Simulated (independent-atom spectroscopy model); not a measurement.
Calculated thin-foil intensities (RBEB ionisation, xraylib yields and rates) for an ideal detector. Only a fixed set of main lines is modelled (Kα, Kβ; from Sc Lℓ, Lη, Lα, Lβ1-4,6,15, Lγ1-3; from Gd Mα and Mβ, which are rough), and Siegbahn partners within 80 eV are merged at their weighted mean. Lines under 0.5 % are left out. Conditions: 200 keV beam, spectrum up to 20 keV.

Question: Every element of the compound shows at least one peak. Which elements are present, and in what ratio?

```
energy (keV)  relative intensity
       0.348                 9.6
       0.353                 4.7
       0.396                10.5
       0.400                 5.3
       0.468                 2.9
       1.037                 4.8
       1.068                 1.8
       1.188                98.4
       1.219                41.6
       1.291                 5.4
       4.089               100.0
       4.460                12.8
       4.633                 3.7
       5.146                 1.1
       5.228                93.4
       5.722                40.9
       5.723                 6.2
       5.829                 9.2
       5.893                0.85
       6.090                15.4
       6.604                 6.9
       6.894                 3.6
       9.876                82.7
      10.980                11.8
```

In this model the signal per atom, relative to the largest, is 1.00 for the peak at 4.089, 0.984 for the peak at 1.188, 0.934 for the peak at 5.228.

Answer: NdScGe. Assignments: 0.348 Sc Lℓ, 0.353 Sc Lη, 0.396 Sc Lα1,2, 0.400 Sc Lβ1, 0.468 Sc Lβ3,4, 1.037 Ge Lℓ, 1.068 Ge Lη, 1.188 Ge Lα1,2, 1.219 Ge Lβ1, 1.291 Ge Lβ3,4, 4.089 Sc Kα1,2, 4.460 Sc Kβ1,3, 4.633 Nd Lℓ, 5.146 Nd Lη, 5.228 Nd Lα1,2, 5.722 Nd Lβ1, 5.723 Nd Lβ4, 5.829 Nd Lβ3, 5.893 Nd Lβ6, 6.090 Nd Lβ2,15, 6.604 Nd Lγ1, 6.894 Nd Lγ2,3, 9.876 Ge Kα1,2, 10.980 Ge Kβ1,3. Intensity over signal per atom gives Sc 100.0/1.00 ≈ 100, Ge 98.4/0.984 ≈ 100, Nd 93.4/0.934 ≈ 100, in the ratio 1 : 1 : 1.
